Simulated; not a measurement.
# Data sheet: NbGa3 (DFT)

NbGa₃:
```
CELL_PARAMETERS angstrom
     -1.91235     1.91235     4.40069
      1.91235    -1.91235     4.40069
      1.91235     1.91235    -4.40069
ATOMIC_POSITIONS crystal
  Nb 0.00000 0.00000 0.00000
  Ga 0.50000 0.50000 0.00000
  Ga 0.75000 0.25000 0.50000
  Ga 0.25000 0.75000 0.50000
```

Space group I4/mmm (No. 139); conventional cell a = b = 3.8247 Å, c = 8.8014 Å, α = β = γ = 90.00°.

Method: PBE in a plane-wave PAW code. The cell and atoms are relaxed at this level. Other levels are named where they apply.

Cell and energy:

| Property | Value |
|---|---|
| Volume per atom | 16.09 Å³ |
| Density | 7.79 g/cm³ |
| Formation energy from the elements (no fitted shifts) | -0.30 eV/atom |

Electronic structure:

| Quantity | Result |
|---|---|
| Electronic character | metallic (no gap) |
| Density of states at the Fermi level | 0.18 states/eV per atom (mean over ±0.08 eV) |

The workflow started from a Materials Project entry (that database holds measured and hypothetical structures alike); the Crystallography Open Database files this formula in space group No. 139, but the cells were not matched. Whether it is the stable phase at ambient conditions was not checked. The cell was relaxed with PBE under the symmetry of its start; whether a distortion lowers the energy is not shown. The run is not spin-polarised. Axis ratios of metals converge slowly with the k-mesh, so a and c are less sure than the volume. The references are the lowest solids computed at this level, not always the standard phases. Scalar-relativistic: spin–orbit coupling is off unless named, which matters more the heavier the elements.

Potentials: the later of the program's two PAW sets.
